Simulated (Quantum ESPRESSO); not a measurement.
**CaF2: field gradients at the nuclei**

```xyz
12
Lattice="5.9291 0.0000 0.0000 0.0000 3.5636 0.0000 0.0000 0.0000 6.9918" Properties=species:S:1:pos:R:3 pbc="T T T"
Ca     1.4768     0.8909     6.2097
Ca     4.4523     2.6727     0.7821
Ca     1.4878     2.6727     2.7138
Ca     4.4413     0.8909     4.2780
F      2.8375     0.8909     1.1588
F      3.0916     2.6727     5.8330
F      0.1270     2.6727     4.6547
F      5.8021     0.8909     2.3371
F      3.8153     2.6727     2.9819
F      2.1138     0.8909     4.0099
F      5.0783     0.8909     6.4777
F      0.8508     2.6727     0.5140
```
The geometry is a computed Materials Project entry, not a measured one. It is CaF2 in Pnma; whether this form has been observed was not checked. Stability against distortions was not tested.

Computed: field gradients by PBE PAW (JTH datasets; density from pw.x of a modified build of Quantum ESPRESSO, gradients reconstructed from it by a script), 22.5 Ha, k-mesh 4×6×3 through Γ.

| site | site symmetry | Vzz (a.u.) | η_Q | ∣C_Q∣ (MHz) |
|---|---|---|---|---|
| Ca (atoms 1, 2, 3, 4) | m | -0.187 | 0.73 | 1.79 (⁴³Ca) |
| F1 (atoms 5, 6, 7, 8) | m | -0.160 | 0.15 | – |
| F2 (atoms 9, 10, 11, 12) | m | 0.162 | 0.17 | – |

Quadrupole moments taken as inputs (sizes, barn, from the tables of PySCF and pymatgen): ⁴³Ca 0.0408.

Convention: |Vzz| is the largest principal value, η_Q = (Vxx − Vyy)/Vzz, |C_Q| = |eQVzz/h|. Cores are frozen. Against all-electron runs on small test molecules, this scheme's |Vzz| missed by −6 to +4 % (−29 % in KF) on F. Ca had no test against all-electron runs. Static lattice: thermal averaging is not included.
